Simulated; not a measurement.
Data:

GaP:
Space group F-43m (No. 216); a = b = c = 5.439 Å, α = β = γ = 90.00°

```json
[
 {"atom": "Ga", "site": "4a", "symmetry": "-43m", "x": "0.0000", "y": "0.0000", "z": "0.0000"},
 {"atom": "P", "site": "4c", "symmetry": "-43m", "x": "0.2500", "y": "0.2500", "z": "0.2500"}
]
```
(The calculation used a cell of 2 atoms; values per cell refer to that cell.)

This is the PBEsol-relaxed structure.

Q: All from DFT-PBEsol with PAW potentials, unless another level is named. Give the largest static χ(2) component.

A: 110 pm/V.

Q: Next, the electronic dielectric constant ε∞ (DFPT)?

A: 10.6.

Q: Next, the Born charges (a third of the trace)?

A: Ga +2.11, P -2.11 e.

The cell was relaxed with PBEsol under the symmetry of its start. Scalar-relativistic: spin–orbit coupling is off unless named, which matters more the heavier the elements.

Potentials: the earlier of the program's two PAW sets. The files were generated under PBE; for other functionals the program regenerates the frozen cores, and for LDA and PBEsol the local potential too.
